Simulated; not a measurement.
Which starts lead to the lowest Si3C4 cell?

The calculation used DFT PBE, scalar-relativistic, plane waves, PAW. Each cell gets a short relaxation within its symmetry: 420 eV, a coarse mesh through Γ, smearing of 0.2 eV, at most 16 steps to 0.08 eV/Å and 0.8 GPa. No spin polarisation. Energies are free energies per atom, good to about 0.1 eV/atom between metallic cells, end volumes are rough, and groups of ends are read at 0.1 Å.

The candidates are structure types from databases with the species swapped, cells proposed by chemical analogy and random cells on Wyckoff sites, with guessed sizes.

```tsv
#	made from	sites	V start (Å³/atom)
1	Al4C3 cell (R3m)	Si 3a, 3a, 3a; C 3a, 3a, 3a, 3a	11.2
2	Zr4Al3 cell (P6/mmm)	Si 3f; C 2e, 2d	16.7
3	Cr3Te4 cell (C2/m)	Si 2c, 4i; C 4i, 4i	14.2
4	H3Pd4 cell (R-3m)	Si 6c, 3b; C 6c, 6c	11.3
5	Sn4As3 cell (R-3m)	Si 3a, 6c; C 6c, 6c	13.0
6	Lu3S4 cell (I4/mmm)	Si 4d, 2b; C 4c, 4e	12.7
7	random sites (P-4m2)	Si 2g, 1c; C 2g, 2e	13.5
8	random sites (P4mm)	Si 2c, 1b; C 4d	14.5
9	random sites (Im-3m)	Si 6b; C 8c	16.1
10	random sites (P4mm)	Si 1a, 2c; C 4f	14.7
11	proposed by analogy (R3m)	Si 3a, 3a, 3a, 3a, 3a, 3a; C 3a, 3a, 3a, 3a, 3a, 3a, 3a, 3a	11.9
12	proposed by analogy (P-43m)	Si 3c; C 4e	12.6
13	proposed by analogy (Fd-3m)	Si 8a, 16d; C 32e	11.9
14	proposed by analogy (P6_3/m)	Si 6h; C 2c, 6h	12.6
15	random sites (P4/mmm)	Si 2f, 1c; C 4i	13.7
16	Nb3S4 cell (P-3m1)	Si 2c, 1b; C 2d, 2d	12.1
17	Ni3Se4 cell (C2/m)	Si 2a, 4i; C 4i, 4i	11.2
18	random sites (P6/mmm)	Si 3f; C 2e, 2c	15.8
19	random sites (P6/mmm)	Si 1a, 2e; C 4h	16.2
20	proposed by analogy (I-43d)	Si 12a; C 16c	11.9
```

Q: What does the screen give?

A: The lowest end has space group R3m (No. 160) and 9.9 Å³/atom; only candidate 11 reaches it. The lowest start before relaxing, candidate 11, is that one.

| # | E start (eV/atom) | E end (eV/atom) | end group | V end (Å³/atom) | finished | same end as |
| --- | --- | --- | --- | --- | --- | --- |
| 11 | 0.25 | 0.00 | R3m | 9.9 | yes | - |
| 3 | 1.89 | 0.40 | P-3m1 | 10.0 | stopped early | - |
| 20 | 1.46 | 0.61 | I-43d | 11.7 | yes | - |
| 14 | 0.68 | 0.67 | P6_3/m | 12.9 | yes | - |
| 12 | 0.80 | 0.68 | P-43m | 12.4 | yes | - |
| 1 | 0.93 | 0.76 | R-3m | 10.7 | yes | - |
| 13 | 0.99 | 0.80 | Fd-3m | 9.9 | yes | - |
| 16 | 1.92 | 0.87 | P-3m1 | 11.3 | yes | - |
| 10 | 1.87 | 0.93 | P4mm | 11.5 | stopped early | - |
| 5 | 1.88 | 0.97 | R-3m | 8.6 | yes | - |
| 4 | 1.31 | 0.97 | R-3m | 12.7 | yes | - |
| 17 | 1.35 | 0.99 | C2/m | 9.6 | yes | - |
| 6 | 1.57 | 1.00 | I4/mmm | 9.0 | yes | - |
| 8 | 1.49 | 1.01 | P4mm | 11.7 | yes | - |
| 2 | 3.46 | 1.22 | P6/mmm | 9.3 | yes | - |
| 15 | 5.38 | 1.24 | P4/mmm | 15.8 | yes | - |
| 18 | 3.81 | 1.33 | P6/mmm | 11.8 | stopped early | - |
| 7 | 4.57 | 1.44 | P-4m2 | 9.5 | yes | - |
| 19 | 3.70 | 1.67 | P6/mmm | 11.5 | yes | - |
| 9 | 2.95 | 2.08 | Im-3m | 9.5 | yes | - |

Energies count from the lowest end; groups are read at 0.1 Å. Cells stopped early, at the step cap or the time limit, are upper bounds. Ends are matched loosely, so a merged end can be a slightly distorted copy, and ends listed apart can be strained forms of one structure.

The runs shown took about 16 CPU minutes on AMD EPYC 7R43 64-Core Processor (Zen 3), a shared host. Some structure types and database cells were kept out of the candidates from the start, so a known form may be missing.
